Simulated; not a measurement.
In DFT-LDA with PAW potentials, Si in the hexagonal phase (P6_3/mmc; Si on 4f) relaxes to a = 3.802 Å, c = 6.289 Å. Si has 4 nearest neighbours from 2.33 Å (tetrahedral).

It is gapped at this level: 0.27 eV (indirect). The valence maximum lies at Γ and the conduction minimum at M (3 equivalent valleys). Electrons at the band edge weigh 0.11, 1.1, 1.1 mₑ (principal values).

The bulk modulus is 96.5 GPa. The relaxed-ion elastic constants in GPa are C11 = 191, C12 = 56.0, C13 = 40.0, C33 = 217, C44 = 48.2. The elastic constants imply a Debye temperature near 626 K. Perturbation theory gives ε∞ = 13.0 (xx = yy), 14.1 (zz). The phonon dispersion is stable (no imaginary branch). The highest mode at Γ lies at 63.0 meV.

The workflow started from a Materials Project entry (that database holds measured and hypothetical structures alike); the Crystallography Open Database copy checked does not list it. It is not the phase usual at ambient conditions (space group No. 227). Symmetry was held in the LDA relaxation.

Potentials: the earlier of the program's two PAW sets. The files were generated under PBE; for other functionals the program regenerates the frozen cores, and for LDA and PBEsol the local potential too.
